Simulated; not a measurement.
A distorted cell of Mg$_{2}$Ge (anti-fluorite):

```xyz
3
Lattice="0.0000 3.1819 3.1819 3.1819 0.0000 3.1819 3.1819 3.1819 0.0000" Properties=species:S:1:pos:R:3 pbc="T T T"
Ge     0.0000     0.0000     0.0000
Mg     1.4736     1.4736     1.5909
Mg     4.7728     4.7728     4.7728
```

The numbers are results of PBEsol (plane waves to 420 eV, PAW, scalar-relativistic), not measurements. k mesh 7×7×7 (Γ-centred), Fermi-Dirac smearing 0.05 eV. The energy includes the smearing's −TS. Stress and pressure are positive under compression. As the smearing reaches across the gap at some points, energies and forces of such displacements shift with the k mesh and the smearing. Mg2Ge was relaxed with its symmetry unable to fall.

**Question.** What forces act on the atoms (eV/Å, Cartesian)?

**Answer.** 
| atom | Fx | Fy | Fz |
|---|---|---|---|
| Ge1 | -0.300 | -0.300 | -0.111 |
| Mg2 | 0.493 | 0.493 | 0.110 |
| Mg3 | -0.192 | -0.192 | 0.002 |

**Question.** What is the stress tensor (GPa)?

**Answer.** 
```
    0.4      0.2      0.5
    0.2      0.4      0.5
    0.5      0.5      0.2
```
The pressure, a third of the trace, is 0.3 GPa.

**Question.** In it atom 2 sits (-0.117, -0.117, 0.000) Å away from its relaxed site. What is its energy relative to the relaxed cell?

**Answer.** 57 meV/cell.

(For displaced atoms, the force is minus the slope of the energy, and its curvature is a force constant, which sets phonon frequencies.)
